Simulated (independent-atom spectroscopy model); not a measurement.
GdZnPO: calculated X-ray and electron spectroscopy data

Density 6.534 g/cm³ (from a DFT-relaxed cell); formula mass 270 g/mol; mass fractions Gd 58.3 %, Zn 24.2 %, P 11.5 %, O 5.9 %.

**Photoelectron survey.** Simulated survey. Each area is atoms × Dirac-Hartree-Slater cross section × dipole angular factor (unpolarised light) × TPP-2M mean free path, with flat transmission and tabulated elemental binding energies, so there are no chemical shifts. The TPP-2M gap parameter is set to 0, which shortens the paths if the solid is an insulator. The tabulated P 2p energy lies about 5 eV above that of elemental phosphorus, near the values of phosphates. Listed are full shells bound by more than 14 eV, with kinetic energy above 150 eV and area above 1 % of the strongest (a doublet is listed only if both partners pass the cuts on binding and kinetic energy, and then whole if its stronger partner passes 1 %); Auger lines and the 2s levels of N, O and F are left out, and shallow levels are bands in real solids.

Conditions: photon energy 1486.7 eV, 60° between source and analyser.

| binding energy (eV) | assignment | relative intensity |
| --- | --- | --- |
| 20.0 | Gd 5p | 6.0 |
| 36.0 | Gd 5s | 2.1 |
| 88.6 | Zn 3p3/2 | 12.8 |
| 91.4 | Zn 3p1/2 | 6.6 |
| 135.3 | P 2p3/2 | 5.1 |
| 136.2 | P 2p1/2 | 2.6 |
| 139.8 | Zn 3s | 7.1 |
| 142.6 | Gd 4d | 67.6 |
| 189.3 | P 2s | 7.9 |
| 271.0 | Gd 4p3/2 | 23.9 |
| 286.0 | Gd 4p1/2 | 10.7 |
| 378.6 | Gd 4s | 8.9 |
| 532.0 | O 1s | 15.3 |
| 1021.8 | Zn 2p3/2 | 57.5 |
| 1044.9 | Zn 2p1/2 | 28.7 |
| 1189.6 | Gd 3d5/2 | 100.0 |
| 1196.2 | Zn 2s | 13.8 |
| 1221.9 | Gd 3d3/2 | 64.3 |

**Electron-excited X-ray lines.** Line intensities are computed for a thin foil, without absorption or detector efficiency. Only a fixed set of main lines is modelled (Kα, Kβ; from Sc Lℓ, Lη, Lα, Lβ1-4,6,15, Lγ1-3; from Gd Mα and Mβ, which are rough), and Siegbahn partners within 80 eV are merged at their weighted mean. Lines under 0.5 % are left out.

Conditions: 200 keV beam, spectrum up to 40 keV.

| energy (keV) | assignment | relative intensity |
| --- | --- | --- |
| 0.525 | O Kα1,2 | 52.3 |
| 0.884 | Zn Lℓ | 5.6 |
| 0.907 | Zn Lη | 2.0 |
| 1.012 | Zn Lα1,2 | 100.0 |
| 1.035 | Zn Lβ1 | 38.9 |
| 1.107 | Zn Lβ3,4 | 5.2 |
| 1.185 | Gd Mα1,2 | 55.8 |
| 1.217 | Gd Mβ | 22.3 |
| 2.010 | P Kα1,2 | 91.3 |
| 2.136 | P Kβ1,3 | 4.1 |
| 5.362 | Gd Lℓ | 4.0 |
| 6.050 | Gd Lη | 1.2 |
| 6.054 | Gd Lα1,2 | 96.6 |
| 6.687 | Gd Lβ4 | 8.4 |
| 6.713 | Gd Lβ1 | 43.3 |
| 6.832 | Gd Lβ3 | 11.9 |
| 6.867 | Gd Lβ6 | 0.93 |
| 7.102 | Gd Lβ2,15 | 16.4 |
| 7.790 | Gd Lγ1 | 7.6 |
| 8.098 | Gd Lγ2,3 | 4.9 |
| 8.631 | Zn Kα1,2 | 93.6 |
| 9.572 | Zn Kβ1,3 | 12.8 |

**X-ray fluorescence.** Calculated with the Sherman equation for a thick sample under monochromatic light: primary fluorescence only, ideal detector. Only a fixed set of main lines is modelled (Kα, Kβ; from Sc Lℓ, Lη, Lα, Lβ1-4,6,15, Lγ1-3; from Gd Mα and Mβ, which are rough), and Siegbahn partners within 80 eV are merged at their weighted mean. Lines under 1 keV or 0.3 % are left out.

Conditions: 30 keV photons, incidence 30°, take-off 60° from the surface.

```csv
energy (keV),assignment,relative intensity,depth (μm)
1.012,"Zn Lα1,2",0.30,0.61
5.362,Gd Lℓ,1.5,4.9
6.050,Gd Lη,0.88,6.5
6.054,"Gd Lα1,2",49.4,6.5
6.687,Gd Lβ4,12.8,8.2
6.713,Gd Lβ1,41.2,8.3
6.832,Gd Lβ3,19.2,8.6
6.867,Gd Lβ6,0.64,8.7
7.102,"Gd Lβ2,15",12.1,9.4
7.790,Gd Lγ1,5.0,5.7
8.098,"Gd Lγ2,3",4.5,4.8
8.631,"Zn Kα1,2",100.0,5.0
9.572,"Zn Kβ1,3",17.4,6.3
```

The depth is the 1/e sampling depth of each line in this geometry.

**X-ray optical constants.** With n = 1 − δ + iβ, δ and β are computed by summing Henke factors over the formula unit; they are rough near edges. The attenuation length counts photoabsorption alone, and no critical angle is given where β exceeds 0.3 δ.

| hν (eV) | δ | β | attenuation length (μm) | critical angle (°) |
| --- | --- | --- | --- | --- |
| 252 | 9.392e-03 | 5.315e-03 | 0.0737 | – |
| 277 | 7.926e-03 | 4.260e-03 | 0.0836 | – |
| 310 | 6.599e-03 | 3.242e-03 | 0.0982 | – |
| 357 | 5.172e-03 | 2.282e-03 | 0.121 | – |
| 676.8 | 1.601e-03 | 4.694e-04 | 0.311 | 3.24 |
| 1253.6 | 4.381e-04 | 3.608e-04 | 0.218 | – |
| 2293.2 | 2.058e-04 | 6.259e-05 | 0.687 | – |
| 6930.3 | 2.228e-05 | 1.239e-06 | 11.5 | 0.382 |
| 7470 | 1.898e-05 | 2.208e-06 | 5.98 | 0.353 |
| 12398.4 | 7.628e-06 | 6.829e-07 | 11.7 | 0.224 |

The total electron density is 1.71 per Å³.
